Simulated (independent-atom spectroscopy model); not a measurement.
# Electron backscattering and penetration of Br

Material: Br, density 4.074 g/cm³ (from a cell in the Crystallography Open Database). Monte Carlo simulation with 6000 electron tracks, free-atom Dirac elastic cross sections and the Joy-Luo stopping power; no straggling, secondaries or channelling.

Beam tilt 70° from the normal.

```
beam (keV)  backscatter coefficient  mean exit energy / beam energy  depth holding 99 % of tracks (nm)  median deposition depth (nm)  radius holding 90 % of exits (nm)
         3                     0.58                            0.78                                100                            22                                 64
        20                     0.61                            0.83                               2000                           520                               1200
        50                     0.62                            0.83                               9300                          2400                               5400
```

Run: 1.3 s of CPU time on 1 thread of Intel(R) Xeon(R) Processor @ 2.60GHz (shared host), peak memory 0.87 GiB.
